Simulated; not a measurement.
Relaxed-ion elastic tensor of AlGa₃As₄ in space group P-4m2 (No. 115; Pearson symbol tP8) in GPa (Voigt order), DFT-PBEsol with PAW potentials; density 4.90 g/cm³, 22.71 Å³ per atom.

```
 134  25.6  50.6   0.0   0.0   0.0
25.6   134  50.6   0.0   0.0   0.0
50.6  50.6   109   0.0   0.0   0.0
 0.0   0.0   0.0  53.8   0.0   0.0
 0.0   0.0   0.0   0.0  53.8   0.0
 0.0   0.0   0.0   0.0   0.0  29.4
```

Question: Is the crystal mechanically stable?

Answer: Yes: the smallest eigenvalue of C is 29.4 GPa.

Question: Work out the Voigt, Reuss and Hill averages.

Answer: K_V = 70.1, K_R = 70.1, K_H = 70.1; G_V = 44.1, G_R = 40.4, G_H = 42.2 GPa.

Question: Give Young's modulus, Poisson's ratio, Pugh's ratio and the universal anisotropy index.

Answer: E = 9KG/(3K + G) = 105 GPa; ν = 0.25; K/G = 1.66 (near the Pugh limit of 1.75, no verdict); A_U = 5G_V/G_R + K_V/K_R − 6 = 0.46.

Question: Estimate the sound speeds and the Debye temperature.

Answer: v_l = √((K + 4G/3)/ρ) = 5080 m/s, v_t = √(G/ρ) = 2940 m/s, mean 3260 m/s; Θ = (h/k)(3n/4πV)^(1/3) v_m = 343 K.

Question: Solve the Christoffel equation for the three sound speeds along x, y, z.

Answer: Eigenvalues of C_ijkl n_j n_l equal ρv² (piezoelectric stiffening left out). In km/s, slowest first: x 2.45, 3.31, 5.23; y 2.45, 3.31, 5.23; z 3.31, 3.31, 4.72.

Question: How much does each axis shrink under pressure?

Answer: Linear compressibilities β_i = Σ_j S_ij (j = 1 to 3): x 4.7, y 4.7, z 4.8 per TPa.

The start of the workflow was typed in or built on a structure type; neither database checked (COD, Materials Project) lists it. Whether it is the stable phase at ambient conditions was not checked. Symmetry was held in the PBEsol relaxation; its stability against distortions is not shown here.

Potentials: the earlier of the program's two PAW sets. The files were generated under PBE; for other functionals the program regenerates the frozen cores, and for LDA and PBEsol the local potential too.
